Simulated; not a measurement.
Crystals of one structure type (hcp (Mg type)), relaxed and computed with PBE+D3(BJ) in a plane-wave PAW code.

```json
[
 {"crystal": "Be", "a (Å)": "?", "V (Å³/atom)": "?"},
 {"crystal": "Sc", "a (Å)": "3.268", "V (Å³/atom)": "23.46"},
 {"crystal": "Tc", "a (Å)": "2.730", "V (Å³/atom)": "14.10"},
 {"crystal": "Ru", "a (Å)": "2.698", "V (Å³/atom)": "13.45"},
 {"crystal": "Lu", "a (Å)": "3.456", "V (Å³/atom)": "27.81"},
 {"crystal": "Hf", "a (Å)": "3.171", "V (Å³/atom)": "21.84"},
 {"crystal": "Os", "a (Å)": "2.736", "V (Å³/atom)": "14.01"},
 {"crystal": "Tl", "a (Å)": "3.494", "V (Å³/atom)": "29.55"}
]
```

Task: Complete the blanks.

Result: 
- Be, a (Å): 2.214
- Be, V (Å³/atom): 7.43

All cells were relaxed under the symmetry of their starts (and spin orders); stability against distortions was not tested throughout. Rows with no word on spin ran without spin polarisation. Scalar-relativistic: spin–orbit coupling is off unless named, which matters more the heavier the elements.

Potentials: the earlier of the program's two PAW sets, except for Tc, whose potential is from another set.
